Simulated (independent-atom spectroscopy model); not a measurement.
X-ray reflectivity of ZrN / BN / Si

Model calculation of the specular X-ray reflectivity by Parratt recursion with Névot-Croce roughness and Henke factors; no beam divergence or background; θ is the grazing angle of incidence, not 2θ. Photon energy 6930.3 eV; layers from the top.

```tsv
layer	density (g/cm³)	thickness (nm)	roughness of its top (nm)
ZrN	6.1	26.6	0.99
BN	2	7.46	0.3
Si	2.33	substrate	0.92
```

```
θ (°)  log₁₀ R
 0.08    -0.01
 0.11    -0.02
 0.14    -0.02
 0.17    -0.03
  0.2    -0.03
 0.23    -0.04
 0.26    -0.05
 0.29    -0.06
 0.32    -0.08
 0.35    -0.11
 0.38    -0.19
 0.41    -0.46
 0.44    -1.29
 0.47    -0.91
  0.5    -1.05
 0.53    -1.71
 0.56    -2.17
 0.59    -1.62
 0.62    -1.57
 0.65    -1.85
 0.68    -2.55
 0.71    -2.96
 0.74    -2.31
 0.77    -2.13
  0.8    -2.24
 0.83    -2.65
 0.86    -3.87
 0.89    -3.25
 0.92    -2.69
 0.95    -2.58
 0.98    -2.74
 1.01    -3.25
 1.04    -4.93
 1.07    -3.48
  1.1    -3.07
 1.13    -3.01
 1.16    -3.20
 1.19    -3.71
 1.22    -4.65
 1.25    -3.88
 1.28    -3.51
 1.31    -3.44
 1.34    -3.60
 1.37    -3.99
  1.4    -4.57
 1.43    -4.27
 1.46    -3.91
 1.49    -3.80
 1.52    -3.88
 1.55    -4.14
 1.58    -4.49
 1.61    -4.46
 1.64    -4.21
 1.67    -4.10
  1.7    -4.14
 1.73    -4.32
 1.76    -4.55
 1.79    -4.61
 1.82    -4.49
 1.85    -4.40
```

The reflectivity stays below one half from 0.41° on. Away from its ends the grid shows 9 minima deeper than 0.02 in log₁₀ R, and log₁₀ R is -4.4 at 1.85°.
